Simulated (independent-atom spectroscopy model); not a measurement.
**PrPd₂O₄: ion backscattering**

Material: PrPd₂O₄, density 7.784 g/cm³ (from a DFT-relaxed cell). Calculated for a thin film: kinematic factor at the mean atomic weight, Rutherford cross section in the laboratory frame with L'Ecuyer screening, area = atoms × cross section. Energy loss, isotope splitting and nuclear resonances are left out, resolution is ideal, and atoms about as light as the ion give no peak.

Input settings:

```yaml
task: "rbs"
elements: ["Pr", "Pd", "O"]
counts: [1, 2, 4]
density: 7.784   # g/cm^3
ion: "He"
ion_energy: 2.0   # MeV
scattering_angle: 120   # deg
```

Conditions: 2 MeV ⁴He ions, scattering angle 120°.

```
energy (keV)  assignment  relative intensity  kinematic factor  cross section (b/sr)
         927           O                 5.7            0.4635                 0.137
        1786          Pd               100.0            0.8932                  4.83
        1837          Pr                82.0            0.9183                  7.92
```

**Question.** How do the shares of the listed intensity compare with the atomic fractions?

**Answer.** Pd: 53.3 % of the intensity, 28.6 % of the atoms; Pr: 43.7 % of the intensity, 14.3 % of the atoms; O: 3.0 % of the intensity, 57.1 % of the atoms. The Rutherford cross section grows roughly as Z².
